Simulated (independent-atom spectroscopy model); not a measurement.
Peak areas are calculated for a homogeneous solid (computed cross sections, dipole angular factors, TPP-2M paths, tabulated binding energies of the elements, no chemical shifts). The TPP-2M gap parameter is set to 0, which shortens the paths if the solid is an insulator. Listed are full shells bound by more than 14 eV, with kinetic energy above 150 eV and area above 1 % of the strongest (a doublet is listed only if both partners pass the cuts on binding and kinetic energy, and then whole if its stronger partner passes 1 %); Auger lines and the 2s levels of N, O and F are left out, and shallow levels are bands in real solids. Conditions: photon energy 1486.7 eV, 60° between source and analyser; density 3.633 g/cm³.

Q: Every element of the compound shows at least one peak. Which elements are present, and in what ratio?

| binding energy (eV) | relative intensity |
| --- | --- |
| 37.2 | 15.0 |
| 49.3 | 2.4 |
| 66.3 | 8.3 |
| 88.6 | 4.4 |
| 512.1 | 69.8 |
| 519.8 | 35.8 |
| 532.0 | 100.0 |
| 626.7 | 38.2 |
| 1303.0 | 22.2 |

In this model the signal per atom, relative to the largest, is 1.00 for the peak at 512.1, 0.636 for the peak at 1303.0, 0.477 for the peak at 532.0.

A: MgV₂O₆. Assignments: 37.2 V 3p, 49.3 Mg 2p, 66.3 V 3s, 88.6 Mg 2s, 512.1 V 2p3/2, 519.8 V 2p1/2, 532.0 O 1s, 626.7 V 2s, 1303.0 Mg 1s. Intensity over signal per atom gives V 69.8/1.00 ≈ 70, Mg 22.2/0.636 ≈ 35, O 100.0/0.477 ≈ 210, in the ratio 2 : 1 : 6.
